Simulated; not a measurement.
# Fields on a plane of Y(BC)2 (space group P4/mbm)

```
CELL_PARAMETERS angstrom
      5.29285     0.00000     0.00000
      0.00000     5.29285     0.00000
      0.00000     0.00000     3.47037
ATOMIC_POSITIONS crystal
  Y  0.50000 0.50000 0.00000
  Y  0.00000 0.00000 0.00000
  B  0.86394 0.36394 0.50000
  B  0.13606 0.63606 0.50000
  B  0.63606 0.86394 0.50000
  B  0.36394 0.13606 0.50000
  C  0.66235 0.16235 0.50000
  C  0.33765 0.83765 0.50000
  C  0.83765 0.66235 0.50000
  C  0.16235 0.33765 0.50000
```

The slice is a (010) plane (indices of the conventional cell) through the point (0.636, 0.864, 0.500) (fractional), spanned by u = [001] and v = [100] in vectors of this cell: u (3.47 Å) and v (5.29 Å, at 90° to u). It covers one period; positions are fractions (u, v).

Atoms on it: B at (0.00, 0.00); C at (0.00, 0.70), 0.1 Å off the plane. Other atoms lie within 1 Å of the plane.

Calculation: LDA (plane waves to 420 eV, PAW, scalar-relativistic). k mesh 9×9×13. Inside the PAW spheres the values are not all-electron values, and peaks at nuclei hang on which shells count as valence. This structure of Y(BC)2 comes from the Materials Project and wasn't matched to a measured cell, so whether it has been observed is unchecked. Y(BC)2 is run without spin polarisation. Y(BC)2 was relaxed with its symmetry unable to fall.

```
|556654321000012345665|
|777654321000012345677|
|877654321000012345677|
|887654321000012345678|
|887754321000012345778|
|998765321000012356789|
|998765421000012456789|
|999875431000013457899|
|999876432100123467899|
|999876432100123467899|
|999875432100123457899|
|998765432111123456789|
|887765432211223456778|
|776654332222223345667|
|665544333444433344556|
|444433345555554333444|
|333333456777765433333|
|333333567888876533333|
|222234568999986543222|
|222234578999987543222|
|333334578999987543333|
|333334568899886543333|
|333334467788776443333|
|444333455677655433344|
|554443344555544334445|
|555443333333333334455|
|665544332222223344556|
|766554322111122345566|
|777654322111122345677|
|777654322111122345677|
|556654321100112345665|
|346654321100112345664|
```
Scale: ten equal steps from -1.18 (start of '0') to 0.29 (end of '9'), in the order '0123456789'. Values: log₁₀ of the valence density in e/Å³. The map has 21 points along u (one character each, u = 0 at the left) and 32 along v (v = 0 in the bottom row). The scale is logarithmic, as a density can span decades between atoms and voids.

```
|xxxxxxxx  ..++##%%@@@@@@@@%%##++..  xxxxxx|
|xxxxxxxx  ::++%%%%@@@@@@@@%%%%++::  xxxxxx|
|xxxxxx    ==##%%@@@@@@@@@@@@%%##==    xxxx|
|        --**%%@@@@@@@@@@@@@@@@%%**--      |
|      ..==##%%@@@@@@@@@@@@@@@@%%##==..    |
|        --**%%@@@@@@@@@@@@@@@@%%**--      |
|xxxxxx    ++%%@@@@@@@@@@@@@@@@%%++    xxxx|
|xxxxxxxx  ==##@@@@@@@@@@@@@@@@##==  xxxxxx|
|xxxxxxxx  --##%%@@@@@@@@@@@@%%##--  xxxxxx|
|xxxxxxxx  --##%%@@@@@@@@@@@@%%##--  xxxxxx|
|xxxxxxxx  --##%%%%%%%%%%%%%%%%##--  xxxxxx|
|xxxxxx    ==####################==    xxxx|
|xx      --++****++++++++++++****++--      |
|    ..--++++++==--::::::::--==++++++--..  |
|----==++++++--::            ::--++++++==--|
|++**++++==--..                ..--==++++**|
|******++--..                    ..--++****|
|****++==::                        ::==++**|
|****++==::                        ::==++**|
|****++==..                        ..==++**|
|##**++==::                        ::==++**|
|******==::                        ::==****|
|******++--                        --++****|
|******++==::                    ::==++****|
|++++++++++--::                ::--++++++++|
|----==++++++==::..        ..::==++++++==--|
|    ::--==++++====--::::--====++++==--::  |
|        --++******++++++++******++--      |
|xxxxxx    --**################**--    xxxx|
|xxxxxxxx  ::++####%%%%%%%%####++::  xxxxxx|
|xxxxxxxx  ..++##%%%%%%%%%%%%##++..  xxxxxx|
|xxxxxxxx    ==##%%@@@@@@@@%%##==    xxxxxx|
```
Scale: ten equal steps from 3.00 (start of ' ') to 11.74 (end of '@'), in the order ' .:-=+*#%@'. Values: electrostatic potential energy of an electron, from the cell's mean, in eV. The map has 21 points along u (two characters each, u = 0 at the left) and 32 along v (v = 0 in the bottom row). Points within 0.6 Å of a nucleus are blanked (x), as the pseudised field means little there. Values under 3 eV are set to 3. The zero, the cell's mean, hangs on the PAW cores.
